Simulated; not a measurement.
A run. Input:

Input:
```yaml
crystal:
  lattice:
    - [2.8373274451, 0.0, 0.0]
    - [-1.4186637225, 2.4571976463, 0.0]
    - [0.0, 0.0, 41.0]
  periodic: [true, true, false]
  atoms:
    - { symbol: N, position: [0.3333333333, 0.6666666667, 0.4113098] }
    - { symbol: Si, position: [0.6666666667, 0.3333333333, 0.4255392] }
    - { symbol: N, position: [0.6666666667, 0.3333333333, 0.4679519] }
    - { symbol: Mo, position: [0.0, 0.0, 0.5] }
    - { symbol: N, position: [0.6666666667, 0.3333333333, 0.5320481] }
    - { symbol: Si, position: [0.6666666667, 0.3333333333, 0.5744608] }
    - { symbol: N, position: [0.3333333333, 0.6666666667, 0.5886902] }
kpoints:
  mp_grid: { grid: [12, 12, 1] }
basis: { xc_grid: 2 }
hamiltonian:
  xc: pbe
  pseudopotentials: { kind: paw }
scf:
  occupations: { method: gaussian, width: 0.05 }
relax:
  f_tol: 0.02
  max_steps: 150
  cell: {}
output:
  eigenvalues: true
```

Output (shortened):

```
Pseudopotential: N, paw, valence charge 5
Pseudopotential: Si, paw, valence charge 4
Pseudopotential: Mo, paw, valence charge 14
Functional definition: PBE
Crystal: 7 atoms, lattice volume = 285.847 Å³
Basis set: ecut = 420 eV, 5621 PW (Γ), exchange–correlation on 40×40×576 points (8 copies of the dense FFT grid, shifted against one another)
Bands: 28, of which v1, the nominal top of the filled ones, is band 21 counted from 1 (20 counted from 0)
Symmetry: 12 space group operations
Space group: P-6m2 (ITA 187), of the structure as read, at distance tolerance 6.6e-5 Å
k-points: 19 of 144 (time reversal used)
SCF 1 converged in 10 iterations: F = -7769.795265 eV  dr2 = 6.55e-11
relax step   1: F+E_penalty+E_count = -7769.79526464 eV  Δ(F+E_penalty+E_count) = +0.000e0 eV  max|allowed force component| = 1.141e0 eV/Å  Δτ_max = 0.0000 Å  P = +14.304 N/m  Ω = 285.847 Å³  fix = [c, alpha, beta]  reactions: c +0.000 N/m  (10 SCF iters, dr2 …
Crystal: 7 atoms, lattice volume = 299.710 Å³
Basis set: ecut = 420 eV, 5849 PW (Γ), exchange–correlation on 40×40×576 points (8 copies of the dense FFT grid, shifted against one another)
SCF 2 converged in 10 iterations: F = -7770.051584 eV  dr2 = 9.29e-11
relax step   2: F+E_penalty+E_count = -7770.05158379 eV  Δ(F+E_penalty+E_count) = -2.563e-1 eV  max|allowed force component| = 4.199e-1 eV/Å  Δτ_max = 0.1513 Å  P = +1.257 N/m  Ω = 299.710 Å³  energy of the carried Pulay correction = -1.033e-2 eV  fix = [c, …
Crystal: 7 atoms, lattice volume = 299.770 Å³
SCF 3 converged in 7 iterations: F = -7770.067708 eV  dr2 = 6.21e-8
relax step   3: F+E_penalty+E_count = -7770.06770822 eV  Δ(F+E_penalty+E_count) = -1.612e-2 eV  max|allowed force component| = 1.928e-1 eV/Å  Δτ_max = 0.0229 Å  P = +0.494 N/m  Ω = 299.770 Å³  energy of the carried Pulay correction = -1.037e-2 eV  fix = [c, …
Crystal: 7 atoms, lattice volume = 300.272 Å³
SCF 4 converged in 6 iterations: F = -7770.068646 eV  dr2 = 3.12e-8
relax step   4: F+E_penalty+E_count = -7770.06864649 eV  Δ(F+E_penalty+E_count) = -9.383e-4 eV  max|allowed force component| = 5.733e-2 eV/Å  Δτ_max = 0.0056 Å  P = -0.081 N/m  Ω = 300.272 Å³  energy of the carried Pulay correction = -1.074e-2 eV  fix = [c, …
Crystal: 7 atoms, lattice volume = 300.167 Å³
SCF 5 converged in 6 iterations: F = -7770.068742 eV  dr2 = 1.44e-8
relax step   5: F+E_penalty+E_count = -7770.06874175 eV  Δ(F+E_penalty+E_count) = -9.527e-5 eV  max|allowed force component| = 4.656e-2 eV/Å  Δτ_max = 0.0022 Å  P = +0.174 N/m  Ω = 300.167 Å³  energy of the carried Pulay correction = -1.066e-2 eV  fix = [c, …
Crystal: 7 atoms, lattice volume = 300.267 Å³
SCF 6 converged in 5 iterations: F = -7770.068741 eV  dr2 = 4.58e-8
relax step   6: F+E_penalty+E_count = -7770.06874141 eV  Δ(F+E_penalty+E_count) = +3.437e-7 eV  max|allowed force component| = 1.435e-4 eV/Å  Δτ_max = 0.0010 Å  P = +0.002 N/m  Ω = 300.267 Å³  energy of the carried Pulay correction = -1.073e-2 eV  fix = [c, …
Crystal: 7 atoms, lattice volume = 300.267 Å³
SCF 7 converged in 8 iterations: F = -7770.083126 eV  dr2 = 6.24e-12
relax step   7: F+E_penalty+E_count = -7770.08312565 eV  Δ(F+E_penalty+E_count) = -1.438e-2 eV  max|allowed force component| = 7.831e-4 eV/Å  Δτ_max = 0.0000 Å  P = +0.363 N/m  Ω = 300.267 Å³  fix = [c, alpha, beta]  reactions: c +0.000 N/m  stress off target …
Crystal: 7 atoms, lattice volume = 300.580 Å³
SCF 8 converged in 5 iterations: F = -7770.082984 eV  dr2 = 4.04e-8
relax step   8: F+E_penalty+E_count = -7770.08298392 eV  Δ(F+E_penalty+E_count) = +1.417e-4 eV  max|allowed force component| = 2.258e-3 eV/Å  Δτ_max = 0.0007 Å  P = -0.004 N/m  Ω = 300.580 Å³  energy of the carried Pulay correction = -2.276e-4 eV  fix = [c, …
Crystal: 7 atoms, lattice volume = 300.580 Å³
SCF 9 converged in 8 iterations: F = -7770.083220 eV  dr2 = 2.20e-13
relax step   9: F+E_penalty+E_count = -7770.08321953 eV  Δ(F+E_penalty+E_count) = -2.356e-4 eV  max|allowed force component| = 2.298e-3 eV/Å  Δτ_max = 0.0000 Å  P = -0.002 N/m  Ω = 300.580 Å³  fix = [c, alpha, beta]  reactions: c  0.000 N/m  stress off target …
SCF converged after 8 iterations
an eigenvalue changed by more than its tolerance at an iteration that met the thresholds in force, so the SCF went on 1 time …
Free energy (F): -7770.083220 eV
Harris-Foulkes:  -7770.083220 eV  (|F-HF|=1.85e-8)
Internal energy: -7770.083220 eV  (E = F + TS)
E sigma→0 (E₀):  -7770.083220 eV
Fermi energy:    -4.490898 eV
--- Per-component energies (eV) ---
  E_band       = -812.215734
  E_kinetic    = 1062.663065
  E_local      = -168003.420203  (includes V_loc(G=0)·N_el)
  E_nonlocal   = 371.000966
  E_hartree    = 83308.785434
  E_xc         = -539.115291
  E_vxc        = -634.747591  (∫ρ·V_xc dr)
  E_paw        = -4736.104231  (= ΣΔE_a)
  E_vpaw       = -225.283386  (= ΣTr[D̂ρ^β])
  E_aug_tail   = 0.000488  (compensation charges beyond the density's cutoff)
  E_ewald      = 80766.106551
  E_smearing   =  0.000000  (= −TS)
  E_closure    = 0.000000  (closes the sum)
  Σ components = -7770.083220   (vs F -7770.083220, Δ=0.00e0)
--- Forces (eV/Å), atoms counted from 1 ---
  atom   1  N      0.00000000     0.00000000     0.00229806
  atom   2  Si     0.00000000     0.00000000    -0.00065982
  atom   3  N      0.00000000     0.00000000    -0.00096567
  atom   4  Mo     0.00000000     0.00000000     0.00000000
  atom   5  N      0.00000000     0.00000000     0.00096567
  atom   6  Si     0.00000000     0.00000000     0.00065982
  atom   7  N      0.00000000     0.00000000    -0.00229806
  max |Σ_I F_I| component: 1.37e-15 eV/Å
--- 2D stress c σ (N/m, compression-positive) ---
       -0.001939       0.000000       0.000000
        0.000000      -0.001939       0.000000
        0.000000       0.000000       0.000000
  P = ½ c Tr σ = -0.0019 N/m
--- Band table (eV; the first three rows and the last of 19) ---
  k-point 0: bands = ["-66.7376", "-40.8432", "-40.4445", "-40.4445", "-24.0856", "-23.9869", "-21.3944", "-20.0570", "-13.9329", "-11.2557", "-9.4976", "-9.4976", "-9.2882", "-9.1699", "-9.1699", "-9.0306", "-9.0306", "-7.8931", "-7.8931", "-7.6669", …
  k-point 1: bands = ["-66.7298", "-40.8305", "-40.5080", "-40.4581", "-23.9715", "-23.8780", "-21.2983", "-20.0467", "-13.8221", "-11.2906", "-9.9050", "-9.7232", "-9.4741", "-9.4091", "-9.2973", "-9.1102", "-9.0312", "-8.0767", "-8.0262", "-7.4918", …
  k-point 2: bands = ["-66.7085", "-40.7957", "-40.6787", "-40.4951", "-23.6381", "-23.5592", "-21.0389", "-20.0238", "-13.5627", "-11.4955", "-10.9606", "-10.8146", "-9.9274", "-9.6403", "-9.6189", "-8.8790", "-8.7776", "-8.3558", "-8.3054", "-7.5217", …
  k-point 18: bands = ["-66.6050", "-41.1299", "-41.0077", "-40.6262", "-21.0655", "-21.0639", "-20.2543", "-20.1082", "-14.4567", "-14.2530", "-13.5723", "-13.5031", "-11.8995", "-11.2685", "-10.1222", "-9.9898", "-9.9741", "-8.3240", "-7.9261", "-7.5576", …
  ° read free of the cell's end (the report's vacuum.weakly_bound_levels)
--- Relaxed structure (7 steps of the walk, 7 accepted, 2 SCFs on fresh bases) ---
  F+E_penalty+E_count = -7770.08321953 eV   max|allowed force component| = 2.298e-3 eV/Å   (the final SCF, on the basis selected at the relaxed cell)
  cell:  # Å, volume = 300.5798 Å³
    - [2.9095289470934977, -2.9602042153277733e-11, 0.0]
    - [-1.4547644735211125, 2.51972598124396, 0.0]
    - [0.0, 0.0, 41.0]
  atoms:
    - { symbol: N, position: [0.3333333333333332, 0.6666666666666665, 0.4145751206823841] }
    - { symbol: Si, position: [0.6666666666666666, 0.33333333333333326, 0.4269722552490522] }
    - { symbol: N, position: [0.6666666666666666, 0.33333333333333326, 0.4696041355371331] }
    - { symbol: Mo, position: [-5.2867763078234654e-17, -4.7580986768957165e-17, 0.49999999999999994] }
    - { symbol: N, position: [0.6666666666666666, 0.33333333333333326, 0.5303958644628668] }
    - { symbol: Si, position: [0.6666666666666666, 0.33333333333333326, 0.5730277447509478] }
    - { symbol: N, position: [0.3333333333333332, 0.6666666666666665, 0.5854248793176159] }
```

Cost: roughly 4 core-minutes on shared cores.

The layer was typed in or built on a layer type; whether it exists free-standing was not checked. The PBE relaxation kept the symmetry of its start; its stability against distortions is not shown here. No spin polarisation was allowed. Scalar-relativistic: spin–orbit coupling is off unless named, which matters more the heavier the elements.

Potentials: the later of the program's two PAW sets.

The program is a plane-wave DFT code.
